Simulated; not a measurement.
An input:

Input:
```yaml
crystal:
  lattice:
    - [2.1626043016, 1.2485801757, 13.5943237329]
    - [-2.1626043016, 1.2485801757, 13.5943237329]
    - [0.0, -2.4971603514, 13.5943237329]
  atoms:
    - { symbol: Sn, position: [0.0, 0.0, 0.0] }
    - { symbol: Sb, position: [0.5726568421, 0.5726568421, 0.5726568421] }
    - { symbol: Sb, position: [0.4273431579, 0.4273431579, 0.4273431579] }
    - { symbol: Te, position: [0.8648573093, 0.8648573093, 0.8648573093] }
    - { symbol: Te, position: [0.1351426907, 0.1351426907, 0.1351426907] }
    - { symbol: Te, position: [0.7127930204, 0.7127930204, 0.7127930204] }
    - { symbol: Te, position: [0.2872069796, 0.2872069796, 0.2872069796] }
kpoints:
  mp_grid: { grid: [11, 11, 11] }
  band_path:
    path:
      - [[0.0, 0.0, 0.0], [0.5, 0.5, 0.5], [0.8277095783, 0.1722904217, 0.5]]  # Γ-T-H_2
      - [[0.5, -0.1722904217, 0.1722904217], [0.5, 0.0, 0.0], [0.0, 0.0, 0.0], [0.3361452109, -0.3361452109, 0.0]]  # H_0-L-Γ-S_0
      - [[0.6638547891, 0.0, 0.3361452109], [0.5, 0.0, 0.5], [0.0, 0.0, 0.0]]  # S_2-F-Γ
    npoints: 16
basis: { xc_grid: 2 }
hamiltonian:
  xc: pbe
  dispersion: d3bj
  pseudopotentials: { kind: paw }
scf:
  n_extra_bands: 14
  convergence: { dr2_threshold: 0.0000000001 }
  occupations: { method: gaussian, width: 0.05 }
checkpoint: { write: metal.run }
output:
  forces: true
  stress: true
  eigenvalues: true
  cutoff_correction: 700 eV
  dos:
    e_range: [-15.0, 12.0]
    de: 0.05
    nscf_kmesh: { grid: [17, 17, 17] }
    projected: { site_lists: { cell: [Sb, Sn, Te] } }
```

### Question
How many symmetry operations and irreducible k-points will the run report?

### Answer
12 operations, 146 of 1331 k-points.

### Question
With a cutoff of 420 eV, how many plane waves at Γ?

### Answer
4287.

It took roughly 6 core-minutes on shared server cores.

Space group R-3m. The first step of the workflow began from a Materials Project structure, measured or hypothetical; the Crystallography Open Database files this formula in space group No. 166, but the cells were not matched. Whether it is the stable phase at ambient conditions was not checked. The cell was relaxed with PBE+D3(BJ) under the symmetry of its start; its stability against distortions is not shown here. Scalar-relativistic: spin–orbit coupling is off unless named, which matters more the heavier the elements.

Potentials: the later of the program's two PAW sets.

The program is a plane-wave DFT code.
